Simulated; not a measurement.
LaCuSeO:
Space group P4/nmm, origin choice 1 (No. 129); a = 4.0162 Å, b = 4.0162 Å, c = 8.6375 Å, α = 90.00°, β = 90.00°, γ = 90.00°

| atom | site | symmetry | x | y | z |
|---|---|---|---|---|---|
| La | 2c | 4mm | 0.5000 | 0.0000 | 0.1427 |
| Cu | 2b | -4m2 | 0.5000 | 0.5000 | 0.5000 |
| Se | 2c | 4mm | 0.0000 | 0.5000 | 0.3314 |
| O | 2a | -4m2 | 0.0000 | 0.0000 | 0.0000 |

Relaxed with PBEsol.

Give the optical modes at the zone centre with their infrared activity from DFPT, the unnamed program at the PBEsol level (PAW).

Transverse frequencies, without the LO–TO term; a row sums one degenerate level.

```tsv
ω (cm⁻¹)	degeneracy	IR ((D/Å)²/amu)	activity	symmetry
51	2	0.00	IR-inactive	Eg
69	2	1.11	IR	Eu
89	1	2.34	IR	A2u
109	1	0.00	IR-inactive	B1g
121	2	0.00	IR-inactive	Eg
130	2	12.23	IR	Eu
151	1	3.80	IR	A2u
170	2	0.00	IR-inactive	Eg
172	1	0.00	IR-inactive	A1g
201	1	0.00	IR-inactive	A1g
305	1	0.00	IR-inactive	B1g
310	2	68.82	IR	Eu
436	1	43.73	IR	A2u
438	2	0.00	IR-inactive	Eg
```

How high does the top mode go among those that the LO–TO term moves?

401 cm⁻¹ for q along x, 401 cm⁻¹ for q along y, 534 cm⁻¹ for q along z.

The first step of the workflow began from a Materials Project structure, measured or hypothetical; the Crystallography Open Database files this formula in space group No. 129, but the cells were not matched. Whether it is the stable phase at ambient conditions was not checked. The cell was relaxed with PBEsol under the symmetry of its start; phonons on a q-mesh show no instability. The run is not spin-polarised. No Hubbard U is applied. Scalar-relativistic: spin–orbit coupling is off unless named, which matters more the heavier the elements.

Potentials: the later of the program's two PAW sets.
